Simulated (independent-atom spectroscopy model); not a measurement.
**Angle-resolved photoemission from 0.5 nm MoSe₂ on Si**

Calculated: angle-resolved photoelectron peak ratio of a uniform film on a substrate, with effective attenuation lengths from TPP-2M inelastic mean free paths (nominal band gaps) corrected for elastic scattering by the single-scattering albedo, Dirac-Hartree-Slater cross sections, magic-angle geometry in the dipole approximation. Angles are from the surface normal. Film MoSe₂ (6.63 g/cm³) on Si (2.33 g/cm³), photon energy 9251.7 eV, peaks Se 2s (film) and Si 1s (substrate).

Attenuation lengths: 9.18 nm for the film peak in the film, 8.98 nm for the substrate peak in the film and 12.1 nm in the substrate.

The ratio is R = R∞·[1 − exp(−d/(L_f cos θ))]/exp(−d/(L_s cos θ)), with L_f and L_s the first two lengths and R∞ = 0.7568 the ratio of the bulk signals, which holds the third.

```
emission angle (°)  film/substrate ratio
                 0                0.0424
                10                0.0431
                20                0.0452
                30                0.0492
                40                0.0559
                45                0.0607
                50                0.0670
                55                0.0755
```
